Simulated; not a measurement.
Crystals of one structure type (chalcopyrite) and one family of elements, relaxed and computed with DFT-PBEsol with PAW potentials.

```json
[
 {"crystal": "ZnSnP2", "gap (eV)": "0.80", "electron conductivity mass (mₑ)": "0.067"},
 {"crystal": "ZnGeP2", "gap (eV)": "1.07", "electron conductivity mass (mₑ)": "0.35"},
 {"crystal": "ZnSiP2", "gap (eV)": "1.16", "electron conductivity mass (mₑ)": "0.34"},
 {"crystal": "CdSiP2", "gap (eV)": "1.24", "electron conductivity mass (mₑ)": "?"}
]
```

Fit a straight line to ln m* against ln E_g and predict the withheld value.

Least squares on the 3 shown rows: ln m* = 4.72 × ln E_g + (-1.599), with a scatter of 17 %. For CdSiP2 this gives 0.56. The run itself gave 0.34, outside the scatter: the steep slope rests on ZnSnP2 alone, whose electrons are far lighter. The other three crystals have nearly the same mass though their gaps differ, so no single power law in the gap describes this series. A jump like this can come from a conduction-band minimum of another character, which the gap alone doesn't show.

All cells were relaxed under the symmetry of their starts (and spin orders); stability against distortions was not tested throughout. Scalar-relativistic: spin–orbit coupling is off unless named, which matters more the heavier the elements.

Potentials: the later of the program's two PAW sets.
